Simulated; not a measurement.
Free-standing sheets of RuF3, BiI3-type layer and Mo, flat honeycomb-type layer are relaxed with r²SCAN+D4 (plane waves, PAW). Aligned at the vacuum level, what band offsets and what type of junction result?

RuF3: VBM -6.70, CBM -6.28 eV; Mo: VBM -4.93, CBM -4.50 eV. Valence offset 1.78 eV (Mo higher), conduction offset 1.78 eV (RuF3 lower): type III (broken gap).

Mismatch of the primitive lattice constants: 5.198 against 4.067 Å, 27.8 %.

Natural alignment of Kohn–Sham levels: no interface dipole, strain or quasiparticle shift.

Spin orders computed, not proven ground states: RuF3, BiI3-type layer ferromagnetic; Mo, flat honeycomb-type layer antiferromagnetic. All cells were relaxed under the symmetry of their starts (and spin orders); stability against distortions was not tested throughout. Scalar-relativistic: spin–orbit coupling is off unless named, which matters more the heavier the elements. Constructed layers (a layer type filled with these elements): RuF3, BiI3-type layer; Mo, flat honeycomb-type layer.

Potentials: the later of the program's two PAW sets.
